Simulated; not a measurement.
A plane-wave DFT run (scalar-relativistic PAW potentials unless the input names others): input and command.

```yaml
crystal:
  lattice:
    - [3.1349160085, 0.0, 0.0]
    - [-1.5674580043, 2.7149169021, 0.0]
    - [0.0, 0.0, 5.0611513446]
  atoms:
    - { symbol: Li, position: [0.3333333333, 0.6666666667, 0.85777459] }
    - { symbol: Li, position: [0.6666666667, 0.3333333333, 0.14222541] }
    - { symbol: Ti, position: [0.0, 0.0, 0.5] }
    - { symbol: O, position: [0.6666666667, 0.3333333333, 0.73403218] }
    - { symbol: O, position: [0.3333333333, 0.6666666667, 0.26596782] }
basis:
  ecutwfc: 420
kpoints:
  mp_grid: { grid: [15, 15, 8] }
hamiltonian:
  xc: pbesol
  pseudopotentials: { kind: nc }
scf:
  occupations: { method: gaussian, width: 0.1 }
  max_iter: 75
output:
  forces: true
  eigenvalues: true
  stress: true
magnetization:
  spin_polarized: true
  spin_orbit: true
```

```bash
dft run input.yaml --threads 1 --pin off --max-ram 2560MiB --backend cpu --events-out ev --progress --plain --runs-dir out
```

**Question.** What is wrong with this input?

**Answer.** The program refuses it, because of spin-orbit coupling on scalar files and without noncollinear: true (magnetization: not typed → {"spin_polarized": true, "spin_orbit": true}; hamiltonian.pseudopotentials: not typed → {"kind": "nc"}). Without those keys it is accepted.

Abridged log:
```
Error: 2 input errors — fix all and re-run
  1. inconsistent input (magnetization.spin_orbit, magnetization.noncollinear): true requires noncollinear: true — spin–orbit coupling acts on 2-spinor wavefunctions; set both flags
  2. inconsistent input (magnetization.spin_orbit, hamiltonian.pseudopotentials.kind): true requires a fully-relativistic hamiltonian.pseudopotentials.kind (nc_fr or paw_fr), or kind: all_electron without datasets and paw, which then solves Dirac's equation on LAPW. paw_fr resolves this project's PAW files (source: dft) by j as it reads them
```